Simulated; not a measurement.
## A Si vacancy next to P started on a Si site in diamond Si, 63 atoms, charge +1

These are results of DFT, PBEsol, PAW, plane waves, not measurements.

Command:

```sh
dft run in.yaml --threads 4 --pin off --max-ram 38950MiB --runs-dir r --events-out ev --progress --plain --backend cuda --devices 0, --max-vram 37GiB
```

The input less its lattice and atoms:

```yaml
crystal:
  symmetry: { detect: false }
kpoints:
  mp_grid: { grid: [1, 1, 1], shift: [0.25, 0.25, 0.25] }
hamiltonian:
  xc: pbesol
total_charge: 1
scf:
  occupations: { method: fermi_dirac, width: 0.01 }
relax:
  f_tol: 0.03
  max_steps: 80
  escape_saddle: false
  adjacent_minimum: "off"
output:
  forces: true
  eigenvalues: true
  populations: true
  charged_corrections: { epsilon: 11.7 }
```

Start:

```xyz
63
Lattice="10.8656 0.0000 0.0000 0.0000 10.8656 0.0000 0.0000 0.0000 10.8656" Properties=species:S:1:pos:R:3 pbc="T T T"
Si   10.8625    0.0020    0.0072
Si   10.8561    0.0368    5.4021
Si   10.8326    5.4538   10.8495
Si    0.0007    5.4608    5.4341
Si    5.4149    0.0181    0.0092
Si    5.4450   10.8545    5.4121
Si    5.4301    5.4371   10.8595
Si    1.3196    1.3479    1.3637
Si    1.3240    1.3187    6.7894
Si    1.3364    6.7947    1.3772
Si    1.3600    6.7956    6.7774
Si    6.7642    1.3589    1.3576
Si    6.7754    1.3650    6.8129
Si    6.7753    6.7775    1.4021
Si    2.7208    2.6935    0.0092
Si    2.7250    2.7066    5.4724
Si    2.7337    8.1013   10.8593
Si    2.6929    8.1333    5.4554
Si    8.1765    2.7258   10.8648
Si    8.1561    2.7149    5.3699
Si    8.1618    8.1627   10.8319
Si    8.1224    8.1507    5.4329
Si    4.0967    4.0932    1.3811
Si    4.0342    4.0980    6.7968
Si    4.1040    9.4779    1.3448
Si    4.0844    9.5219    6.7776
Si    9.5390    4.0971    1.3903
Si    9.4802    4.0569    6.8182
Si    9.5101    9.4919    1.3700
Si    9.5221    9.4733    6.7642
Si    2.7178   10.8533    2.7184
Si    2.7030    0.0314    8.1657
Si    2.7253    5.3946    2.7767
Si    2.7356    5.4222    8.1616
Si    8.1204   10.8422    2.6882
Si    8.1435    0.0042    8.1412
Si    8.1705    5.4104    2.7306
Si    8.1402    5.4323    8.1862
Si    4.0460    1.3768    4.0828
Si    4.0713    1.3511    9.4942
Si    4.0667    6.7631    4.0460
Si    4.0864    6.8668    9.5295
Si    9.5494    1.3561    4.0792
Si    9.4783    1.3447    9.5315
Si    9.4574    6.7833    4.1000
Si    9.5360    6.7918    9.5273
Si    0.0019    2.6955    2.7368
Si   10.8468    2.6847    8.1353
Si   10.8612    8.1913    2.6978
Si   10.8573    8.1195    8.1532
Si    5.4308    2.6967    2.7399
Si    5.4191    2.7067    8.1921
Si    5.4344    8.1055    2.6726
Si    5.4216    8.1506    8.1714
Si    1.3739    4.0378    4.0690
Si    1.3613    4.0765    9.4943
Si    1.3318    9.5440    4.0618
Si    1.3250    9.5446    9.5115
Si    6.8401    4.0607    4.0753
Si    6.8087    4.0750    9.4921
Si    6.7979    9.5070    4.0685
Si    6.7559    9.5016    9.5005
P     6.8228    6.8080    6.7790
```

Steps:

```csv
step,energy less the first (eV),largest force component (eV/Å)
start,0.000,1.359
1,-0.952,0.374
2,-1.047,0.095
3,-1.057,0.008
```

A structure on the way, about -1.05 eV from the start:

```xyz
63
Lattice="10.8656 0.0000 0.0000 0.0000 10.8656 0.0000 0.0000 0.0000 10.8656" Properties=species:S:1:pos:R:3 pbc="T T T"
Si    0.0019    0.0025    0.0057
Si   10.8569   10.8515    5.4485
Si   10.8533    5.4391   10.8600
Si   10.8632    5.4226    5.4321
Si    5.4375   10.8563   10.8579
Si    5.4270    0.0019    5.4333
Si    5.4257    5.4292    0.0042
Si    1.3536    1.3545    1.3619
Si    1.3579    1.3563    6.8032
Si    1.3507    6.7972    1.3595
Si    1.3476    6.7914    6.7998
Si    6.7951    1.3522    1.3611
Si    6.7948    1.3486    6.8012
Si    6.7913    6.7977    1.3522
Si    2.7096    2.7093   10.8471
Si    2.7008    2.7080    5.4107
Si    2.7391    8.1379   10.8652
Si    2.7793    8.0826    5.4516
Si    8.1315    2.7360   10.8587
Si    8.0834    2.7798    5.4556
Si    8.1622    8.1658    0.0239
Si    8.1135    8.1137    5.5401
Si    4.0618    4.0581    1.3387
Si    4.1185    4.1174    6.6296
Si    4.0768    9.4794    1.3848
Si    4.1196    9.4768    6.7991
Si    9.4728    4.0718    1.3810
Si    9.4767    4.1194    6.7993
Si    9.5156    9.5190    1.3849
Si    9.5066    9.5077    6.8233
Si    2.7087   10.8451    2.7163
Si    2.7405   10.8499    8.1426
Si    2.7026    5.4057    2.7010
Si    2.7807    5.4484    8.0868
Si    8.1351   10.8538    2.7496
Si    8.1634    0.0158    8.1704
Si    8.0816    5.4508    2.7835
Si    8.1141    5.5307    8.1216
Si    4.0580    1.3353    4.0686
Si    4.0757    1.3825    9.4769
Si    4.1032    6.6353    4.1147
Si    4.1198    6.7939    9.4821
Si    9.4762    1.3777    4.0819
Si    9.5181    1.3811    9.5171
Si    9.4777    6.7914    4.1258
Si    9.5032    6.8158    9.5134
Si   10.8421    2.7126    2.7186
Si   10.8567    2.7428    8.1412
Si   10.8498    8.1336    2.7487
Si    0.0157    8.1627    8.1697
Si    5.4031    2.7010    2.7093
Si    5.4468    2.7860    8.0804
Si    5.4442    8.0829    2.7887
Si    5.5376    8.1166    8.1171
Si    1.3357    4.0636    4.0653
Si    1.3794    4.0772    9.4824
Si    1.3792    9.4752    4.0807
Si    1.3797    9.5103    9.5229
Si    6.6324    4.1095    4.1096
Si    6.7904    4.1155    9.4851
Si    6.7908    9.4767    4.1255
Si    6.8143    9.5112    9.5164
P     6.7147    6.7073    6.7144
```

End:

```xyz
63
Lattice="10.8656 0.0000 0.0000 0.0000 10.8656 0.0000 0.0000 0.0000 10.8656" Properties=species:S:1:pos:R:3 pbc="T T T"
Si    0.0004    0.0012    0.0068
Si   10.8563   10.8575    5.4454
Si   10.8566    5.4401   10.8617
Si   10.8644    5.4293    5.4344
Si    5.4391   10.8571   10.8618
Si    5.4285   10.8648    5.4345
Si    5.4286    5.4293    0.0041
Si    1.3545    1.3551    1.3600
Si    1.3563    1.3572    6.8008
Si    1.3558    6.7951    1.3621
Si    1.3495    6.7941    6.7996
Si    6.7946    1.3563    1.3619
Si    6.7927    1.3505    6.7993
Si    6.7924    6.7935    1.3563
Si    2.7095    2.7104   10.8510
Si    2.7086    2.7093    5.4084
Si    2.7367    8.1348   10.8573
Si    2.7673    8.0955    5.4581
Si    8.1339    2.7378   10.8573
Si    8.0941    2.7685    5.4580
Si    8.1612    8.1623    0.0196
Si    8.1096    8.1104    5.5420
Si    4.0634    4.0642    1.3415
Si    4.1030    4.1036    6.6638
Si    4.0713    9.4799    1.3786
Si    4.1203    9.4756    6.7996
Si    9.4794    4.0725    1.3784
Si    9.4751    4.1210    6.7993
Si    9.5142    9.5146    1.3823
Si    9.5072    9.5085    6.8197
Si    2.7093   10.8459    2.7153
Si    2.7371   10.8519    8.1401
Si    2.7076    5.4021    2.7142
Si    2.7696    5.4520    8.0979
Si    8.1340   10.8514    2.7430
Si    8.1617    0.0140    8.1682
Si    8.0935    5.4523    2.7747
Si    8.1102    5.5361    8.1159
Si    4.0629    1.3364    4.0694
Si    4.0716    1.3742    9.4845
Si    4.0966    6.6648    4.1058
Si    4.1200    6.7941    9.4802
Si    9.4791    1.3732    4.0772
Si    9.5144    1.3771    9.5205
Si    9.4746    6.7942    4.1266
Si    9.5069    6.8146    9.5134
Si   10.8449    2.7100    2.7150
Si   10.8514    2.7380    8.1404
Si   10.8511    8.1346    2.7434
Si    0.0128    8.1631    8.1682
Si    5.4015    2.7083    2.7137
Si    5.4509    2.7706    8.0982
Si    5.4510    8.0941    2.7754
Si    5.5355    8.1109    8.1159
Si    1.3354    4.0633    4.0693
Si    1.3737    4.0727    9.4846
Si    1.3723    9.4804    4.0776
Si    1.3763    9.5151    9.5204
Si    6.6644    4.0978    4.1044
Si    6.7934    4.1207    9.4804
Si    6.7933    9.4751    4.1265
Si    6.8137    9.5081    9.5135
P     6.6999    6.7001    6.7056
```

The run converged.

Time: 8.2 s of wall time on one NVIDIA H100 with 4 processor threads, on a host shared with other runs; peak host memory 1.3 GiB.

(1) How much energy did the relaxation gain, and which atom moved most?

Answers

(1) 1.06 eV in 3 steps, from a start with small random displacements; atom 59 (Si) moved 0.18 Å, the median atom 0.05 Å (drift of the whole cell removed).
